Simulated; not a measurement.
A generated cell, not matched to a known phase here, of CaB₂: P6/mmm (No. 191), hP3; a = 3.198 Å, b = 3.198 Å, c = 4.028 Å, α = 90.00°, β = 90.00°, γ = 120.00°; Ca 1a (0.000, 0.000, 0.000); B 2d (0.333, 0.667, 0.500). All values below come from PBEsol (plane waves to 420 eV, PAW, scalar-relativistic). Element references, the lowest calculated here: Ca (Fm-3m), B (R-3m).

Total energies (eV/atom, σ → 0; comparable only within this code, potentials and settings):

```tsv
phase	E (eV/atom)
CaB2 (P6/mmm)	-699.864
Ca (Fm-3m)	-1793.732
B (R-3m)	-152.668
```

Task: What is the formation energy of this P6/mmm form of CaB2 from the elements?

Result: E_f = -699.864 − [1 × (-1793.732) + 2 × (-152.668)] / 3 = -0.17 eV/atom (-0.5 eV per formula unit).

A lower structure of this composition may exist.

Static energies, no anion corrections, no zero-point energy. Values are rounded to 0.01 eV/atom. Not shown to be the ambient phase of their composition (a lower form may be missing, and a cell relaxed within its start's symmetry can be a saddle point): CaB2 (P6/mmm). The compounds carry no spin polarisation.
